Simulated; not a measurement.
In DFT-PBE with PAW potentials, ScRhN2 in the trigonal phase (R-3m; Sc on 3b, Rh on 3a, N on 6c) relaxes to a = 3.279 Å, c = 17.543 Å. Sc has 6 nearest neighbours from 2.18 Å (octahedral); Rh has 2 nearest neighbours from 1.83 Å (linear). Its formation energy from the elements is -0.24 eV/atom, with no fitted shifts.

Electronic character: metallic (no gap). The magnetic state found is non-magnetic (starting moments vanished).

The start of the workflow was typed in or built on a structure type; neither database checked (COD, Materials Project) lists it. Whether it is the stable phase at ambient conditions was not checked. The PBE relaxation kept the symmetry of its start; whether a distortion lowers the energy is not shown. The workflow began spin-polarised and lost its moments. The references are the lowest solids computed at this level, not always the standard phases (solids in place of the gases). Spin–orbit coupling is left out wherever it is not named.

Potentials: the later of the program's two PAW sets.
